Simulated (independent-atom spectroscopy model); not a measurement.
## X-ray reflectivity of LiF / CaF₂ / WSe₂ / GaN

Simulated: specular X-ray reflectivity by Parratt recursion with Névot-Croce roughness and Henke factors; no beam divergence or background; θ is the grazing angle of incidence, not 2θ. Photon energy 8047.8 eV; layers from the top.

| layer | density (g/cm³) | thickness (nm) | roughness of its top (nm) |
| --- | --- | --- | --- |
| LiF | 2.36 | 9.4 | 0.36 |
| CaF₂ | 3.07 | 2.98 | 0.82 |
| WSe₂ | 8.19 | 25.2 | 0.9 |
| GaN | 6.15 | substrate | 0.85 |

| θ (°) | log₁₀ R |
| --- | --- |
| 0.08 | 0.00 |
| 0.11 | 0.00 |
| 0.14 | -0.01 |
| 0.17 | -0.01 |
| 0.2 | -0.01 |
| 0.23 | -0.02 |
| 0.26 | -0.04 |
| 0.29 | -0.08 |
| 0.32 | -0.16 |
| 0.35 | -0.26 |
| 0.38 | -0.50 |
| 0.41 | -1.07 |
| 0.44 | -1.10 |
| 0.47 | -1.40 |
| 0.5 | -1.99 |
| 0.53 | -2.14 |
| 0.56 | -2.42 |
| 0.59 | -3.02 |
| 0.62 | -3.12 |
| 0.65 | -3.26 |
| 0.68 | -2.89 |
| 0.71 | -2.59 |
| 0.74 | -2.64 |
| 0.77 | -2.96 |
| 0.8 | -3.19 |
| 0.83 | -3.18 |
| 0.86 | -3.46 |
| 0.89 | -4.51 |
| 0.92 | -4.48 |
| 0.95 | -4.08 |
| 0.98 | -4.12 |
| 1.01 | -3.73 |
| 1.04 | -3.48 |
| 1.07 | -3.52 |
| 1.1 | -3.75 |
| 1.13 | -3.90 |
| 1.16 | -3.91 |
| 1.19 | -4.14 |
| 1.22 | -4.85 |
| 1.25 | -5.52 |
| 1.28 | -4.93 |
| 1.31 | -4.93 |
| 1.34 | -4.63 |
| 1.37 | -4.31 |
| 1.4 | -4.25 |
| 1.43 | -4.37 |
| 1.46 | -4.48 |
| 1.49 | -4.48 |
| 1.52 | -4.59 |
| 1.55 | -4.90 |
| 1.58 | -5.26 |
| 1.61 | -5.26 |
| 1.64 | -5.32 |
| 1.67 | -5.42 |
| 1.7 | -5.21 |
| 1.73 | -5.05 |
| 1.76 | -5.06 |
| 1.79 | -5.14 |
| 1.82 | -5.14 |
| 1.85 | -5.15 |

The reflectivity stays below one half from 0.38° on. Away from its ends the grid shows 5 minima deeper than 0.02 in log₁₀ R, and log₁₀ R is -5.1 at 1.85°. Above the critical angle this step would barely resolve the fastest fringes.
